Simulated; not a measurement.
The relaxed structure here is a generated cell of VO2: the first start was made by placing the elements on the sites of a structure type, and the end was not matched to a known phase here, so it may be hypothetical. Known forms of VO2 include space group No. 136.

A relaxed structure of VO2. The numbers are results of PBEsol (plane waves to 420 eV, PAW, scalar-relativistic), not measurements.

```
CELL_PARAMETERS angstrom
      0.00000     4.06250     4.06250
      4.06250     0.00000     4.06250
      4.06250     4.06250     0.00000
ATOMIC_POSITIONS crystal
  V  0.50000 0.50000 0.50000
  V  0.75000 0.75000 0.75000
  O  0.62500 0.62500 0.12500
  O  0.62500 0.62500 0.62500
  O  0.12500 0.62500 0.62500
  O  0.62500 0.12500 0.62500
```

Q: Determine the symmetry and give the standard cell with its independent sites.

A: Space group Fd-3m, origin choice 1 (No. 227); a = b = c = 8.1250 Å, α = β = γ = 90.00°

```
atom  site  symmetry       x       y       z
----  ----  --------  ------  ------  ------
V       8a      -43m  0.0000  0.0000  0.0000
O      16c      .-3m  0.1250  0.1250  0.1250
```

This is the AFLOW prototype A2B_cF24_227_c_a (C9, as in SiO2).

Q: Give the shortest distances between elements (the closest pairs, up to four, under 3.6 Å).

A: O–V 1.76 Å; O–O 2.87 Å; V–V 3.52 Å.

```json
{
  "volume_per_atom": "22.35 Å³",
  "band_gap": "zero (metallic)",
  "Density of states at the Fermi level": "about 0.54 states/eV/atom (0.05 eV Fermi–Dirac broadening, 8×8×8 k-mesh)",
  "magnetic_moment": "net 0.29 μB/atom, ferromagnetic"
}
```

Spin state reached: ferromagnetic (net 0.29 μB/atom), from parallel starting moments; other spin orders were not run from this start. The d or f electrons are treated with no Hubbard U.

The run could not lose the symmetry of its start; a randomly shaken copy of 12 atoms returns to this structure.
